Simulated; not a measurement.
An input:

Input:
```yaml
crystal:
  lattice:
    - [-2.1108199338, 2.1759256048, 3.0279091719]
    - [2.1108199338, -2.1759256048, 3.0279091719]
    - [2.1108199338, 2.1759256048, -3.0279091719]
  atoms:
    - { symbol: In, position: [0.0, 0.0, 0.0] }
    - { symbol: Sb, position: [0.5, 0.5, 0.0] }
kpoints:
  mp_grid: { grid: [10, 10, 10] }
  band_path:
    path:
      - [[0.0, 0.0, 0.0], [0.5, 0.5, -0.5], [0.3714945216, 0.6285054784, -0.3714945216]]  # Γ-X-F_2
      - [[-0.3714945216, 0.3714945216, 0.3714945216], [0.0, 0.0, 0.0], [0.3791048053, -0.3791048053, 0.3791048053]]  # Σ_0-Γ-Y_0
      - [[0.6208951947, 0.3791048053, -0.3791048053], [0.5, 0.5, -0.5]]  # U_0-X
      - [[0.0, 0.0, 0.0], [0.0, 0.5, 0.0], [0.25, 0.25, 0.25], [0.5, 0.0, 0.0], [0.0, 0.0, 0.0], [0.0, 0.0, 0.5], [0.25, 0.25, 0.25]]  # Γ-R-W-S-Γ-T-W
    npoints: 6
hamiltonian:
  xc: r2scan
  dispersion: d4
  pseudopotentials: { kind: paw }
magnetization: { noncollinear: true, spin_orbit: true }
scf:
  n_extra_bands: 12
  convergence: { dr2_threshold: 0.0000000001 }
  occupations: { method: gaussian, width: 0.05 }
output: { eigenvalues: true }
```

**Question.** How many symmetry operations and irreducible k-points will the run report?

**Answer.** 8 operations, 171 of 1000 k-points.

**Question.** With a cutoff of 500 eV, how many plane waves at Γ?

**Answer.** 1415.

It took about 4 core-minutes (a rough figure) on shared server cores.

Space group Immm (nearly rock salt). The start of the workflow was typed in or built on a structure type; the Crystallography Open Database copy checked does not list it. It is not the phase usual at ambient conditions (space group No. 216). The cell lies within 0.15 Å of space group Fm-3m (rock salt), so the lower symmetry may be a remainder of the relaxation. The cell keeps a stress of up to 0.2 GPa. Symmetry was held in the r²SCAN+D4 relaxation; its stability against distortions is not shown here.

Potentials: the later of the program's two PAW sets.

The program is a plane-wave DFT code.
